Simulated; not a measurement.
RbCl:
```xyz
2
Lattice="0.0000 3.3072 3.3072 3.3072 0.0000 3.3072 3.3072 3.3072 0.0000" Properties=species:S:1:pos:R:3 pbc="T T T"
Rb     0.0000     0.0000     0.0000
Cl     3.3072     3.3072     3.3072
```

Relaxed with r²SCAN. Special points in fractions of this cell's reciprocal vectors: Γ (0.000, 0.000, 0.000); X (0.500, 0.000, 0.500); U (0.625, 0.250, 0.625); K (0.375, 0.375, 0.750); L (0.500, 0.500, 0.500); W (0.500, 0.250, 0.750).

List the band energies nearest the valence-band maximum at these points for r²SCAN in a plane-wave PAW code.

In eV from the valence-band maximum; about four levels below and three above (degenerate sets whole), none deeper than 8.9 eV; points with the same levels are listed once.

```
k                             below                  above
-  --------------------------------  ---------------------
Γ  -8.19 -8.19 -8.19 0.00 0.00 0.00    5.55 8.59 8.59 8.59
X     -8.29 -8.29 -0.33 -0.10 -0.10        6.67 8.83 10.13
U           -8.25 -0.39 -0.29 -0.21         7.41 9.16 9.82
L           -8.17 -0.82 -0.32 -0.32  8.16 8.49 10.85 10.85
W           -8.18 -0.42 -0.24 -0.24        8.14 8.14 10.13
```

Space group Fm-3m (rock salt). The cell was relaxed with r²SCAN under the symmetry of its start; phonons on a q-mesh show no instability. Scalar-relativistic: spin–orbit coupling is off unless named, which matters more the heavier the elements.

Potentials: the later of the program's two PAW sets.
